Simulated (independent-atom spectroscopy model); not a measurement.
## Core-loss edges of ZnH₄C₂O₆

Material: ZnH₄C₂O₆, density 2.403 g/cm³ (from a DFT-relaxed cell). Simulated for a thin specimen: atoms × partial cross section (first Born approximation, Dirac-Hartree-Slater continuum), single scattering, no white lines or giant resonances. Listed are K, p, d and f edges from 35 to 3200 eV; where a pair is split by more than 0.35 of the window only the lower edge is given, and overlap of windows is ignored.

Input settings:

```yaml
task: "eels"
elements: ["Zn", "H", "C", "O"]
counts: [1, 4, 2, 6]
density: 2.403   # g/cm^3
beam_energy: 80   # keV
collection_angle: 50   # mrad
window: 50   # eV
```

Conditions: 80 keV beam, collection semi-angle 50 mrad, window 50 eV.

| edge (eV) | assignment | relative intensity | cross section (b) |
| --- | --- | --- | --- |
| 89 | Zn M2,3 | 100.0 | 25500 |
| 284 | C K | 52.1 | 6640 |
| 532 | O K | 42.4 | 1800 |
| 1022 | Zn L3 | 3.4 | 855 |

Question: How do the shares of the listed intensity compare with the atomic fractions?

Answer: Zn: 52.2 % of the intensity, 7.7 % of the atoms; C: 26.3 % of the intensity, 15.4 % of the atoms; O: 21.4 % of the intensity, 46.2 % of the atoms. Partial cross sections fall steeply with edge energy. No peak is listed for H (not excited, outside the range or under the cut).
